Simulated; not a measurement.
CrClO:
```
CELL_PARAMETERS angstrom
      3.18320     0.00000     0.00000
      0.00000     3.85109     0.00000
      0.00000     0.00000     7.75714
ATOMIC_POSITIONS crystal
  Cr 0.00000 0.00000 0.10828
  Cr 0.50000 0.50000 0.89172
  Cl 0.00000 0.50000 0.67395
  Cl 0.50000 0.00000 0.32605
  O  0.50000 0.00000 0.94663
  O  0.00000 0.50000 0.05337
```
The run started spin-polarised and ended in ferromagnetic order.

Relaxed with r²SCAN+D4.

**Question.** Map the spin density (μB/Å³) on the plane through (0.000, 0.000, 0.108) spanned by u = [1, 0, 0] and v = [0, 0, 1] in lattice vectors, from r²SCAN+D4 (plane waves, PAW).

**Answer.** x is the fraction of u, y of v (the angle between them is 90°; rows are the nearest grid lines); atoms in the plane: Cr at (0.00, 0.00), Cl at (0.50, 0.22), O at (0.50, 0.84).
```
|97420000000002479|
|43000000000000034|
|21000000000000012|
|00000000000000000|
|00000000000000000|
|00000000000000000|
|00000000000000000|
|00000000000000000|
|00000000000000000|
|00000000000000000|
|00000000000000000|
|00000000000000000|
|00000000000000000|
|00000000000000000|
|00000000000000000|
|00000000000000000|
|00000000000000000|
|00000000000000000|
|00000000000000000|
|00000000000000000|
|00000000000000000|
|21000000000000012|
|43000000000000034|
|97420000000002479|
```
Scale: ten equal steps from -0.032 (start of '0') to 4.81 (end of '9'), in the order '0123456789'; x runs from 0.000 to 1.00, y from 0.000 (bottom) to 1.00 (top).

The density is the valence pseudo-density with augmentation charge, so density and ELF within about 1 Å of a nucleus are not all-electron values.

Space group Pmmn. The workflow started from a Materials Project entry (that database holds measured and hypothetical structures alike); the Crystallography Open Database copy checked does not list it. Whether it is the stable phase at ambient conditions was not checked. Symmetry was held in the r²SCAN+D4 relaxation; its stability against distortions is not shown here. Spin order of the final state: ferromagnetic, chosen from 4 collinear starts compared on coarse meshes (ties went to the first, and starts can fall back to one state), not a proven ground state. Other orbital occupations within this spin state were not tried. No Hubbard U is applied.

Potentials: the later of the program's two PAW sets.
